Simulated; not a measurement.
**Question.** Each is relaxed and computed with plane-wave PAW r²SCAN. Which is the only one with a wide gap?
A. InSb, zinc blende
B. Rb3InF6, Fm-3m (Rb on 8c, Rb on 4b, In on 4a, F on 24e)
C. Ti3InC, anti-perovskite
D. La2InGe2, P4/mbm (La on 4h, In on 2a, Ge on 4g)

**Answer.** B, Rb3InF6, Fm-3m (Rb on 8c, Rb on 4b, In on 4a, F on 24e). Rb3InF6: gap 5.99 eV (indirect); InSb: valence and conduction bands all but touch at Γ (r²SCAN gives too small a gap here; real InSb is a narrow-gap semiconductor); La2InGe2: metal; Ti3InC: metal. Standing as an ambient phase not checked: Rb3InF6, Fm-3m (Rb on 8c, Rb on 4b, In on 4a, F on 24e); La2InGe2, P4/mbm (La on 4h, In on 2a, Ge on 4g); Ti3InC, anti-perovskite. All cells were relaxed under the symmetry of their starts (and spin orders); stability against distortions was not tested throughout. Rows with no word on spin ran without spin polarisation. Spin–orbit coupling is left out wherever it is not named.

Potentials: the later of the program's two PAW sets.
